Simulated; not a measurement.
EuAlSi:
```cif
data_Al2Eu2Si2
_chemical_formula_sum 'Eu2 Al2 Si2'
_space_group_name_H-M_alt 'P 1'
_space_group_IT_number 1
_cell_length_a 6.11761
_cell_length_b 6.11761
_cell_length_c 6.11761
_cell_angle_alpha 139.603
_cell_angle_beta 87.234
_cell_angle_gamma 106.660
loop_
_space_group_symop_operation_xyz
  'x, y, z'
loop_
_atom_site_label
_atom_site_type_symbol
_atom_site_fract_x
_atom_site_fract_y
_atom_site_fract_z
_atom_site_occupancy
Eu1 Eu 0.00046 0.00046 0.00000 1
Al1 Al 0.41644 0.66644 0.75000 1
Si1 Si 0.08309 0.33309 0.75000 1
Eu2 Eu 0.50046 0.00046 0.50000 1
Al2 Al 0.91644 0.66644 0.25000 1
Si2 Si 0.58309 0.33309 0.25000 1
```
The run started spin-polarised and ended antiferromagnetic, with the moments of the two Eu atoms opposed.

Relaxed with r²SCAN.

Q: Which orbitals make up the states near the Fermi level in plane-wave PAW r²SCAN?

A: Within 0.5 eV of the Fermi level: Eu 4f 86 %, Eu 5d 8 %. Projections are on Löwdin-orthogonalised atomic valence shells; empty p or d shells of many metals are not among them.

Q: Tabulate the density of states.

A: States/eV per cell of 6 atoms, in 0.25 eV bins, energy from the Fermi level.

```csv
E (eV),total,Eu 4f,Eu 5d,Si 3p
-7.85,0.00,0.00,0.00,0.00
-7.60,0.00,0.00,0.00,0.00
-7.35,0.00,0.00,0.00,0.00
-7.10,0.00,0.00,0.00,0.00
-6.85,0.00,0.00,0.00,0.00
-6.60,0.00,0.00,0.00,0.00
-6.35,0.38,0.00,0.05,0.16
-6.10,2.43,0.01,0.40,0.97
-5.85,2.43,0.01,0.38,0.94
-5.60,1.79,0.01,0.25,0.69
-5.35,1.32,0.01,0.19,0.50
-5.10,1.09,0.01,0.15,0.42
-4.85,0.94,0.01,0.13,0.36
-4.60,0.88,0.01,0.12,0.34
-4.35,1.11,0.01,0.14,0.43
-4.10,1.41,0.01,0.17,0.56
-3.85,1.76,0.01,0.20,0.72
-3.60,1.97,0.02,0.21,0.85
-3.35,2.78,0.02,0.29,1.24
-3.10,3.32,0.03,0.41,1.50
-2.85,3.20,0.04,0.45,1.49
-2.60,3.46,0.06,0.43,1.70
-2.35,3.49,0.07,0.43,1.78
-2.10,3.60,0.08,0.52,1.91
-1.85,4.06,0.10,0.68,2.26
-1.60,4.77,0.17,1.08,2.49
-1.35,1.86,0.08,0.56,0.88
-1.10,1.28,0.04,0.43,0.15
-0.85,2.23,0.17,0.92,0.21
-0.60,3.87,1.37,1.34,0.29
-0.35,50.20,47.31,1.35,0.51
-0.10,6.58,4.79,0.98,0.29
0.15,2.75,0.62,1.28,0.30
0.40,1.97,0.23,1.06,0.25
0.65,1.82,0.14,0.98,0.27
0.90,1.49,0.10,0.64,0.20
1.15,1.82,0.11,0.56,0.25
1.40,3.86,0.19,1.37,0.52
1.65,3.80,0.16,1.42,0.53
1.90,3.38,0.14,1.19,0.49
2.15,2.39,0.09,0.91,0.35
2.40,3.24,0.11,1.33,0.43
2.65,3.43,0.11,1.44,0.40
2.90,3.80,0.13,1.65,0.37
3.15,4.52,0.15,2.19,0.41
3.40,4.43,0.16,2.14,0.39
3.65,5.47,0.23,2.53,0.45
3.90,5.66,0.29,2.62,0.50
4.15,5.00,0.28,2.37,0.46
4.40,5.03,0.32,2.43,0.46
4.65,5.33,0.41,2.59,0.48
```

Space group Amm2 as relaxed with the antiferromagnetic order; the parent cell without it is P-6m2. The workflow started from a Materials Project entry (that database holds measured and hypothetical structures alike); the Crystallography Open Database copy checked does not list it. With Al and Si taken as one species the cell has the higher symmetry P6/mmm, so it may be an ordered model of a mixed-site phase. Whether it is the stable phase at ambient conditions was not checked. The r²SCAN relaxation kept the symmetry of its start, as lowered by the spin order; its stability against distortions is not shown here. Magnetic state: antiferromagnetic, chosen from 4 collinear starts compared on coarse meshes (ties went to the first, and starts can fall back to one state), not a proven ground state. The 4f shell is in the valence, and the state reached may lie above the lowest one. Other orbital occupations within this spin state were not tried. No Hubbard U is applied. Scalar-relativistic: spin–orbit coupling is off unless named, which matters more the heavier the elements.

Potentials: the later of the program's two PAW sets.
